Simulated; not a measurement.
Input file for the program:

Input:
```yaml
crystal:
  lattice:
    - [1.5316, -6.6742, 0.0]
    - [1.5316, 6.6742, 0.0]
    - [0.0, 0.0, 2.9588]
  atoms:
    - { symbol: Si, position: [0.69871, 0.30129, 0.25] }
    - { symbol: Si, position: [0.30129, 0.69871, 0.75] }
    - { symbol: B, position: [0.46636, 0.53364, 0.75] }
    - { symbol: B, position: [0.53364, 0.46636, 0.25] }
    - { symbol: Ti, position: [0.08953, 0.91047, 0.75] }
    - { symbol: Ti, position: [0.91047, 0.08953, 0.25] }
kpoints:
  mp_grid: { grid: [8, 8, 8] }
basis: { xc_grid: 2 }
hamiltonian:
  xc: pbe
  pseudopotentials: { kind: paw }
scf:
  occupations: { method: gaussian, width: 0.05 }
relax:
  f_tol: 0.02
  max_steps: 150
  cell: {}
output: { eigenvalues: true }
```

Output (shortened):

```
basis.fft_grid_basis auto: the FFT boxes are laid along the combinations [[1, 1, 0], [0, 1, 0], [0, 0, 1]] of the cell's own vectors, 3.063, 6.848 and 2.959 Å …
Pseudopotential: Si, paw, valence charge 4
Pseudopotential: B, paw, valence charge 3
Pseudopotential: Ti, paw, valence charge 12
Functional definition: PBE
Crystal: 6 atoms, lattice volume = 60.491 Å³
Basis set: ecut = 420 eV, 1167 PW (Γ), FFT grids on a1+a2, a2, a3, exchange–correlation on 48×96×40 points (8 copies of the dense FFT grid, shifted against one another)
Bands: 25, of which v1, the nominal top of the filled ones, is band 19 counted from 1 (18 counted from 0)
Symmetry: 8 space group operations
Space group: Cmcm (ITA 63), of the structure as read, at distance tolerance 3.9e-5 Å
k-points: 105 of 512
SCF 1 converged in 6 iterations: F = -6586.023019 eV  dr2 = 2.72e-8
relax step   1: F+E_penalty+E_count = -6586.02301876 eV  Δ(F+E_penalty+E_count) = +0.000e0 eV  max|allowed force component| = 1.482e0 eV/Å  Δτ_max = 0.0000 Å  P = +25.768 GPa  Ω = 60.491 Å³  (6 SCF iters, dr2 threshold 1.00e-7 eV, accepted)
Crystal: 6 atoms, lattice volume = 64.641 Å³
Basis set: ecut = 420 eV, 1257 PW (Γ), FFT grids on a1+a2, a2, a3, exchange–correlation on 48×96×40 points (8 copies of the dense FFT grid, shifted against one another)
SCF 2 converged in 6 iterations: F = -6586.707778 eV  dr2 = 2.60e-7
relax step   2: F+E_penalty+E_count = -6586.70777826 eV  Δ(F+E_penalty+E_count) = -6.848e-1 eV  max|allowed force component| = 3.622e-1 eV/Å  Δτ_max = 0.0384 Å  P = +8.113 GPa  Ω = 64.641 Å³  energy of the carried Pulay correction = -2.734e-3 eV  (6 SCF …
Crystal: 6 atoms, lattice volume = 66.778 Å³
Basis set: ecut = 420 eV, 1313 PW (Γ), FFT grids on a1+a2, a2, a3, exchange–correlation on 48×96×40 points (8 copies of the dense FFT grid, shifted against one another)
SCF 3 converged in 6 iterations: F = -6586.809465 eV  dr2 = 2.45e-8
relax step   3: F+E_penalty+E_count = -6586.80946466 eV  Δ(F+E_penalty+E_count) = -1.017e-1 eV  max|allowed force component| = 1.227e-1 eV/Å  Δτ_max = 0.0157 Å  P = +1.312 GPa  Ω = 66.778 Å³  energy of the carried Pulay correction = -4.073e-3 eV  (6 SCF …
Crystal: 6 atoms, lattice volume = 67.238 Å³
Basis set: ecut = 420 eV, 1337 PW (Γ), FFT grids on a1+a2, a2, a3, exchange–correlation on 48×96×40 points (8 copies of the dense FFT grid, shifted against one another)
SCF 4 converged in 6 iterations: F = -6586.812855 eV  dr2 = 7.86e-9
relax step   4: F+E_penalty+E_count = -6586.81285544 eV  Δ(F+E_penalty+E_count) = -3.391e-3 eV  max|allowed force component| = 8.020e-2 eV/Å  Δτ_max = 0.0069 Å  P = -0.008 GPa  Ω = 67.238 Å³  energy of the carried Pulay correction = -4.356e-3 eV  (6 SCF …
Crystal: 6 atoms, lattice volume = 67.301 Å³
SCF 5 converged in 6 iterations: F = -6586.813137 eV  dr2 = 7.80e-11
relax step   5: F+E_penalty+E_count = -6586.81313726 eV  Δ(F+E_penalty+E_count) = -2.818e-4 eV  max|allowed force component| = 4.996e-2 eV/Å  Δτ_max = 0.0020 Å  P = -0.134 GPa  Ω = 67.301 Å³  energy of the carried Pulay correction = -4.394e-3 eV  (6 SCF …
Crystal: 6 atoms, lattice volume = 67.255 Å³
SCF 6 converged in 6 iterations: F = -6586.813295 eV  dr2 = 5.21e-11
relax step   6: F+E_penalty+E_count = -6586.81329540 eV  Δ(F+E_penalty+E_count) = -1.581e-4 eV  max|allowed force component| = 1.644e-2 eV/Å  Δτ_max = 0.0040 Å  P = +0.079 GPa  Ω = 67.255 Å³  energy of the carried Pulay correction = -4.366e-3 eV  (6 SCF …
Crystal: 6 atoms, lattice volume = 67.277 Å³
SCF 7 converged in 6 iterations: F = -6586.813326 eV  dr2 = 1.03e-11
relax step   7: F+E_penalty+E_count = -6586.81332611 eV  Δ(F+E_penalty+E_count) = -3.070e-5 eV  max|allowed force component| = 2.519e-3 eV/Å  Δτ_max = 0.0008 Å  P = -0.005 GPa  Ω = 67.277 Å³  energy of the carried Pulay correction = -4.380e-3 eV  (6 SCF …
Crystal: 6 atoms, lattice volume = 67.277 Å³
Basis set: ecut = 420 eV, 1337 PW (Γ), FFT grids on a1+a2, a2, a3, exchange–correlation on 48×96×48 points (8 copies of the dense FFT grid, shifted against one another)
SCF 8 converged in 6 iterations: F = -6586.822627 eV  dr2 = 3.24e-12
relax step   8: F+E_penalty+E_count = -6586.82262689 eV  Δ(F+E_penalty+E_count) = -9.301e-3 eV  max|allowed force component| = 2.328e-3 eV/Å  Δτ_max = 0.0000 Å  P = +0.191 GPa  Ω = 67.277 Å³  stress off target by 3.71e-1 GPa  SCF on the basis re-selected at …
Crystal: 6 atoms, lattice volume = 67.342 Å³
SCF 9 converged in 6 iterations: F = -6586.822678 eV  dr2 = 3.08e-11
relax step   9: F+E_penalty+E_count = -6586.82267758 eV  Δ(F+E_penalty+E_count) = -5.069e-5 eV  max|allowed force component| = 1.525e-3 eV/Å  Δτ_max = 0.0002 Å  P = +0.015 GPa  Ω = 67.342 Å³  energy of the carried Pulay correction = -3.994e-5 eV  (6 SCF …
Crystal: 6 atoms, lattice volume = 67.342 Å³
SCF 10 converged in 8 iterations: F = -6586.822716 eV  dr2 = 2.60e-15
relax step  10: F+E_penalty+E_count = -6586.82271597 eV  Δ(F+E_penalty+E_count) = -3.839e-5 eV  max|allowed force component| = 1.526e-3 eV/Å  Δτ_max = 0.0000 Å  P = +0.015 GPa  Ω = 67.342 Å³  stress off target by 1.78e-2 GPa  SCF on the basis re-selected at …
SCF converged after 8 iterations
Stability not checked: this state was not tested for a lower state beside it, because too few of the mixer's solves of this state at the end of the SCF gave a …
Free energy (F): -6586.822716 eV
Harris-Foulkes:  -6586.822716 eV  (|F-HF|=0.00e0)
Internal energy: -6586.819873 eV  (E = F + TS)
E sigma→0 (E₀):  -6586.821295 eV
Entropy (-TS):   -0.002843 eV (-0.474 meV/atom)
Fermi energy:    13.565264 eV
--- Per-component energies (eV) ---
  E_band       = -202.398160
  E_kinetic    = 734.687534
  E_local      = -2068.117836  (includes V_loc(G=0)·N_el)
  E_nonlocal   = 86.841140
  E_hartree    = 909.587549
  E_xc         = -376.417711
  E_vxc        = -423.065664  (∫ρ·V_xc dr)
  E_paw        = -3277.656597  (= ΣΔE_a)
  E_vpaw       = -351.918663  (= ΣTr[D̂ρ^β])
  E_aug_tail   = 0.000231  (compensation charges beyond the density's cutoff)
  E_ewald      = -2595.744184
  E_smearing   = -0.002843  (= −TS)
  E_closure    = 0.000000  (closes the sum)
  Σ components = -6586.822716   (vs F -6586.822716, Δ=0.00e0)
--- Forces (eV/Å), atoms counted from 1 ---
  atom   1  Si     0.00000000     0.00113003     0.00000000
  atom   2  Si     0.00000000    -0.00113003     0.00000000
  atom   3  B      0.00000000    -0.00152550     0.00000000
  atom   4  B      0.00000000     0.00152550     0.00000000
  atom   5  Ti     0.00000000     0.00150757     0.00000000
  atom   6  Ti     0.00000000    -0.00150757     0.00000000
  max |Σ_I F_I| component: 6.94e-18 eV/Å
--- Stress (GPa, compression-positive) ---
        0.012521       0.000000       0.000000
        0.000000       0.017802       0.000000
        0.000000       0.000000       0.013542
  P = ⅓ Tr σ = 0.0146 GPa (0.146 kbar)
--- Band table (eV; the first three rows and the last of 105) ---
  k-point 0: bands = ["-42.7656", "-42.7223", "-19.2116", "-19.0778", "-19.0264", "-18.9397", "-18.9327", "-18.8643", "0.6675", "3.1486", "4.6509", "10.5381", "10.8159", "10.9533", "11.7677", "12.0881", "12.1504", "12.4518", "13.7609", "15.5087", "15.5158", …
  k-point 1: bands = ["-42.7604", "-42.7203", "-19.2012", "-19.0715", "-19.0240", "-18.9985", "-18.9149", "-18.9006", "0.9081", "3.3268", "4.8792", "9.7979", "10.5804", "10.8811", "11.7863", "11.9963", "12.1641", "12.5027", "13.5589", "14.8153", "15.0179", …
  k-point 2: bands = ["-42.7471", "-42.7164", "-19.1820", "-19.0923", "-19.0553", "-19.0190", "-18.9779", "-18.9223", "1.6151", "3.8554", "5.5012", "8.0469", "9.8059", "10.4901", "11.0319", "12.1233", "12.1924", "12.4628", "14.4038", "14.5085", "14.5394", …
  k-point 104: bands = ["-42.7195", "-42.7195", "-19.2134", "-19.2134", "-19.0221", "-19.0221", "-18.9845", "-18.9845", "4.7070", "4.7070", "4.9632", "4.9632", "9.7101", "9.7101", "11.2752", "11.2752", "11.5691", "11.5691", "14.2471", "14.2471", "15.3529", …
--- Relaxed structure (8 steps of the walk, 8 accepted, 2 SCFs on fresh bases) ---
  F+E_penalty+E_count = -6586.82271597 eV   max|allowed force component| = 1.526e-3 eV/Å   (the final SCF, on the basis selected at the relaxed cell)
  cell:  # Å, volume = 67.3416 Å³
    - [1.6602103544441722, -6.633545923973009, -1.0082750426086302e-17]
    - [1.6602103544441722, 6.633545923973009, 1.0082750426086302e-17]
    - [0.0, 4.469875334977098e-18, 3.0573448419135145]
  atoms:
    - { symbol: Si, position: [0.7015498330245525, 0.2984501669754477, 0.25] }
    - { symbol: Si, position: [0.2984501669754477, 0.7015498330245525, 0.7500000000000001] }
    - { symbol: B, position: [0.4687701949591756, 0.5312298050408244, 0.7500000000000001] }
    - { symbol: B, position: [0.5312298050408244, 0.4687701949591756, 0.25] }
    - { symbol: Ti, position: [0.09337187448651918, 0.9066281255134808, 0.7500000000000001] }
    - { symbol: Ti, position: [0.9066281255134808, 0.09337187448651918, 0.25] }
```

Cost: roughly 2.2 core-minutes on shared cores.

The start of the workflow was typed in or built on a structure type; neither database checked (COD, Materials Project) lists it. Its standing as an ambient phase is unchecked. The cell was relaxed with PBE under the symmetry of its start; its stability against distortions is not shown here. The run is not spin-polarised.

Potentials: the later of the program's two PAW sets.

The program is a plane-wave DFT code.
